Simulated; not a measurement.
Data:

GaN:
```
GaN
1.0
    3.18190     0.00000     0.00000
   -1.59095     2.75561     0.00000
    0.00000     0.00000    15.56406
Ga N
6 6
Direct
  0.00000   0.00000   0.99976
  0.00000   0.00000   0.49976
  0.66667   0.33333   0.83335
  0.33333   0.66667   0.33335
  0.66667   0.33333   0.16658
  0.33333   0.66667   0.66658
  0.00000   0.00000   0.87462
  0.00000   0.00000   0.37462
  0.66667   0.33333   0.70807
  0.33333   0.66667   0.20807
  0.66667   0.33333   0.04132
  0.33333   0.66667   0.54132
```

This is the HSE06-relaxed structure.

All from HSE06 (plane waves, PAW), unless another level is named. Give the gap with spin–orbit coupling.

3.06 eV (at the special points and the edges found without it).

And the valence-band maximum?

at Γ.

Space group P6_3mc. The cell is a constructed one: a structure type filled with these elements. Its sites differ from those of the usual phase in this space group: another stacking or structure type. Symmetry was held in the HSE06 relaxation; its stability against distortions is not shown here. The hybrid was solved on a coarse mesh, the path and, where they were found, the r²SCAN edge points; its band edges are the extreme levels among these. Scalar-relativistic: spin–orbit coupling is off unless named, which matters more the heavier the elements.

Potentials: the later of the program's two PAW sets.
